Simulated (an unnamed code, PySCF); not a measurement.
**F2Sb (SMILES [F][Sb][F], multiplicity 2): values from several kinds of calculation**

**Molecular properties.** Dipole moment: 3.05 D (PBE/def2-TZVPD, PySCF) [1]. Dipole moment: 3.12 D (r2SCAN/def2-TZVPD, PySCF) [1]. Dipole moment: 3.36 D (ωB97X/def2-TZVPD, PySCF) [1]. Mean static polarisability: 41.8 bohr³ (PBE/def2-TZVPD, PySCF) [1]. Mean static polarisability: 40.1 bohr³ (r2SCAN/def2-TZVPD, PySCF) [1]. Mean static polarisability: 39.0 bohr³ (ωB97X/def2-TZVPD, PySCF) [1]. Atomisation energy: 205.4 kcal/mol (CCSD(T)/CBS(def2-TZVPP,def2-QZVPP) + [CCSDT(Q) - CCSD(T)]/def2-SVP, the unnamed code) [2].

[1] gas phase, geometry B3LYP-D3(BJ)/def2-TZVP. [2] electronic, to ground-state atoms. No spin-orbit coupling.

Each value carries the errors of the level beside it; levels differ from row to row.
